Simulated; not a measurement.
Property card for two-dimensional Nb₂NS₂

Nb2NS2:
```
CELL_PARAMETERS angstrom
      3.30629     0.00000     0.00000
     -1.65314     2.86333     0.00000
      0.00000     0.00000    37.00000
ATOMIC_POSITIONS crystal
  S  0.33333 0.66667 0.42584
  Nb 0.66667 0.33333 0.46919
  N  0.00000 0.00000 0.50000
  Nb 0.33333 0.66667 0.53081
  S  0.66667 0.33333 0.57416
```
Free-standing layer in the xy plane with vacuum along z and no interaction between images.

Method: DFT-PBE with PAW potentials. Lattice and atoms are relaxed at this level; other levels are named.

**Structure**

```
Quantity                                    Result
-------------------------------------  -----------
In-plane lattice                       a = 3.306 Å
Distance between the outermost nuclei       5.49 Å
```

**Electronic structure**

```
Quantity                         Value
----------------------------  --------
Electronic character          metallic
Work function                  5.44 eV
Gap with spin–orbit coupling      none
```

**Phonons**

```
Quantity                                           Value
-----------------------------  -------------------------
Highest zone-centre frequency                   66.3 meV
Dynamical stability at Γ       no clearly imaginary mode
```

Space group P-3m1 (M2XT2 MXene (fcc sites)-type). The layer was typed in or built on a layer type; whether it exists free-standing was not checked. The cell was relaxed with PBE under the symmetry of its start. The workflow began spin-polarised and lost its moments. As this level gives no gap, phonon frequencies hold no LO–TO term and depend on the k-mesh and smearing (Fermi–Dirac, 0.1 eV here). Scalar-relativistic: spin–orbit coupling is off unless named, which matters more the heavier the elements.

Potentials: the later of the program's two PAW sets.
